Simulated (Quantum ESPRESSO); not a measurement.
**Band energies of WS2 monolayer**

```
WS2
1.0
    3.15916     0.00000     0.00000
   -1.57958     2.73591     0.00000
    0.00000     0.00000    16.10000
S W
2 1
Direct
  0.33333   0.66667   0.90207
  0.33333   0.66667   0.09793
  0.66667   0.33333   0.00000
```

PBE (Quantum ESPRESSO, PseudoDojo norm-conserving, 74 Ry, scalar-relativistic); path ΓMKΓ; energies in eV from the valence-band maximum.

```csv
k (1/Å),point,band 9,band 10,band 11,band 12,band 13,band 14,band 15,band 16
0.00,Γ,-2.81,-2.20,-1.57,-1.57,-0.14,2.94,2.94,3.06
0.11,,-2.77,-2.36,-1.64,-1.48,-0.15,2.89,2.94,3.02
0.23,,-2.69,-2.65,-1.82,-1.39,-0.21,2.67,2.81,2.92
0.34,,-3.07,-2.46,-2.09,-1.40,-0.36,2.41,2.78,2.82
0.46,,-3.48,-2.38,-2.21,-1.52,-0.60,2.26,2.66,2.95
0.69,,-4.31,-2.91,-1.88,-1.70,-1.16,2.43,2.57,3.49
0.80,,-4.49,-3.12,-2.03,-1.49,-1.25,2.65,2.66,3.75
0.92,,-4.44,-3.27,-2.13,-1.33,-1.17,2.78,2.95,3.93
1.03,,-4.45,-3.37,-2.18,-1.25,-1.02,2.90,3.23,4.02
1.15,M,-4.46,-3.40,-2.20,-1.22,-0.95,2.95,3.37,4.05
1.37,,-4.39,-3.46,-2.18,-2.15,-0.58,2.83,3.49,4.18
1.48,,-4.34,-3.47,-2.80,-2.21,-0.43,2.62,3.64,3.80
1.59,,-4.30,-3.42,-3.42,-2.28,-0.27,2.34,3.50,3.82
1.70,,-4.39,-3.82,-3.34,-2.38,-0.09,2.05,3.34,3.99
1.81,K,-4.53,-3.90,-3.30,-2.44,0.00,1.92,3.29,4.07
2.00,,-4.21,-3.76,-3.44,-2.25,-0.28,2.26,3.37,3.77
2.10,,-4.14,-3.55,-3.51,-2.06,-0.50,2.43,3.40,3.51
2.19,,-4.20,-3.63,-3.16,-1.87,-0.68,2.40,3.32,3.39
2.28,,-4.34,-3.66,-2.81,-1.68,-0.80,2.22,3.17,3.31
2.38,,-4.39,-3.62,-2.48,-1.52,-0.87,2.05,3.01,3.17
2.57,,-3.66,-3.18,-2.18,-1.31,-0.78,2.04,2.70,2.88
2.66,,-3.39,-2.78,-2.26,-1.27,-0.60,2.17,2.66,2.79
2.76,,-3.13,-2.41,-2.37,-1.27,-0.41,2.33,2.73,2.74
2.85,,-2.84,-2.57,-2.02,-1.31,-0.27,2.54,2.76,2.84
2.95,,-2.70,-2.56,-1.77,-1.39,-0.18,2.78,2.83,2.96
3.14,Γ,-2.81,-2.20,-1.57,-1.57,-0.14,2.94,2.94,3.06
```

The PBE gap is direct, 1.92 eV at K. The valence-band maximum lies 5.67 eV below the vacuum level.

Without spin-orbit coupling, band edges of such heavy elements can be off by tenths of an eV.

Geometry relaxed with PBE+D3(BJ).
